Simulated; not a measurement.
CrGe₂N₄:
```xyz
7
Lattice="2.9640 0.0000 0.0000 -1.4820 2.5669 0.0000 0.0000 0.0000 41.0000" Properties=species:S:1:pos:R:3 pbc="T T F"
N      0.0000     1.7113    16.8439
Ge     1.4820     0.8556    17.4995
N      1.4820     0.8556    19.3772
Cr     0.0000     0.0000    20.5000
N      1.4820     0.8556    21.6228
Ge     1.4820     0.8556    23.5005
N      0.0000     1.7113    24.1561
```
Free-standing layer in the xy plane with vacuum along z and no interaction between images.

Relaxed with PBE.

### Question
All from PBE (plane waves, PAW), unless another level is named. Give the dynamical stability at Γ.

### Answer
no clearly imaginary mode.

### Question
And the highest zone-centre frequency?

### Answer
884 cm⁻¹.

Space group P-6m2 (MA2Z4 (prismatic core, outer Z over the empty site)-type). The layer was typed in or built on a layer type; whether it exists free-standing was not checked. Symmetry was held in the PBE relaxation. The workflow began spin-polarised and lost its moments. The cell computed holds one magnetic atom, so no antiferromagnetic order was within reach.

Potentials: the later of the program's two PAW sets.
